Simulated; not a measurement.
Al₂ZnO₄:
```yaml
crystal:
  lattice:
    - [0.00000, 4.00281, 4.00281]
    - [4.00281, 0.00000, 4.00281]
    - [4.00281, 4.00281, 0.00000]
  atoms:
    - { symbol: Zn, position: [0.25000, 0.25000, 0.25000] }
    - { symbol: Zn, position: [0.00000, 0.00000, 0.00000] }
    - { symbol: Al, position: [0.62500, 0.62500, 0.62500] }
    - { symbol: Al, position: [0.12500, 0.62500, 0.62500] }
    - { symbol: Al, position: [0.62500, 0.62500, 0.12500] }
    - { symbol: Al, position: [0.62500, 0.12500, 0.62500] }
    - { symbol: O, position: [0.38873, 0.38873, 0.38873] }
    - { symbol: O, position: [0.41618, 0.86127, 0.86127] }
    - { symbol: O, position: [0.38873, 0.38873, 0.83382] }
    - { symbol: O, position: [0.86127, 0.41618, 0.86127] }
    - { symbol: O, position: [0.83382, 0.38873, 0.38873] }
    - { symbol: O, position: [0.86127, 0.86127, 0.86127] }
    - { symbol: O, position: [0.38873, 0.83382, 0.38873] }
    - { symbol: O, position: [0.86127, 0.86127, 0.41618] }
```

Cartesian axes are those of the cell as given.

**Question.** Give the high-frequency dielectric tensor and the Born effective charge tensors of the independent atoms from DFPT, LDA (plane waves, PAW).

**Answer.** 
ε∞:
```
3.43  0.00  0.00
0.00  3.43  0.00
0.00  0.00  3.43
```
Z* of atom 1 (Zn), rows: field, columns: displacement, in e:
```
2.05  0.00  0.00
0.00  2.05  0.00
0.00  0.00  2.05
```
Z* of atom 3 (Al), rows: field, columns: displacement, in e:
```
2.90  0.13  0.13
0.13  2.90  0.13
0.13  0.13  2.90
```
Z* of atom 7 (O), rows: field, columns: displacement, in e:
```
-1.96  -0.13  -0.13
-0.13  -1.96  -0.13
-0.13  -0.13  -1.96
```

Space group Fd-3m (spinel). The LDA relaxation kept the symmetry of its start.

Potentials: the later of the program's two PAW sets.
